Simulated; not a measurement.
A generated cell, not matched to a known phase here, of Ca₂MgO₃: Immm (No. 71), oI12; a = 3.2298 Å, b = 4.6559 Å, c = 9.7523 Å, α = β = γ = 90.00°; O 4i (0.000, 0.000, 0.152); O 2c (0.000, 0.000, 0.500); Ca 4j (0.000, 0.500, 0.166); Mg 2b (0.500, 0.000, 0.000). Level of theory: PBEsol (plane waves to 420 eV, PAW, scalar-relativistic). Element references, the lowest calculated here: Ca (Fm-3m), Mg (P6₃/mmc), O (C2/m, ferromagnetic, forced by one molecule a cell; α-O2 is antiferromagnetic); gases are represented by their molecular solids.

What is the computed formation energy of this Immm form of Ca2MgO3 from the elements (PBEsol)?

-2.87 eV/atom.

How does this cell stand against the other phases calculated?

It lies 0.08 eV/atom above their hull: Ca2MgO3 → 2 CaO + MgO (MgO Fm-3m, CaO Fm-3m) releases that much. A lower structure of this composition may exist.

Hull of the energies calculated here, no anion corrections, zero temperature, no zero-point energy; an uncalculated phase could lie lower. Values are rounded to 0.01 eV/atom. Not shown to be the ambient phase of their composition (a lower form may be missing, and a cell relaxed within its start's symmetry can be a saddle point): Ca2MgO3 (Immm). The compounds carry no spin polarisation.
